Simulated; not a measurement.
A decomposition energy, worked out: In2Ga3P5

Level of theory: DFT PBE, scalar-relativistic, plane waves, PAW. Settings: cutoff 420 eV, Γ-centred meshes spaced at most about 0.3 Å⁻¹, and about 0.25 Å⁻¹ or finer for metals (2π included), Gaussian smearing. No spin polarisation.

The zero of energy is the elements' standard structures at the same level; no fitted shifts are applied. The references include black phosphorus.

All energies are static (0 K, no zero-point motion). The reference form of P is held partly by dispersion forces, which this level lacks.

A trial structure of In2Ga3P5 (reached from: In and Ga ordered on rock salt sites; relaxed: space group R-3m (No. 166), a = 3.780 Å, c = 45.547 Å) has a formation energy of 0.004 eV/atom. At its composition the lowest mixture among the elements and 7 reference phases computed alike (others may be missing) consists of these:

```tsv
phase	source	ΔE_f (eV/atom)
GaP (F-43m)	Materials Project	-0.432
InP (F-43m)	Materials Project	-0.245
```

**Question.** Write the balanced decomposition and find its energy per atom, per formula unit and per mole of formula units.

**Answer.** Balancing In, Ga and P gives In2Ga3P5 → 3 GaP + 2 InP. The left side holds 10 atoms, and the products take 6/10 (GaP) and 4/10 (InP) of them. The mixture therefore lies at 6/10 × (-0.432) + 4/10 × (-0.245) = -0.357 eV/atom. The reaction energy is -0.357 − (0.004) = -0.361 eV/atom. Times 10 atoms that is -3.610 eV per In2Ga3P5, and times 96.485 it is -348 kJ per mole of In2Ga3P5. Decomposition is downhill, so the trial structure is unstable against this mixture.
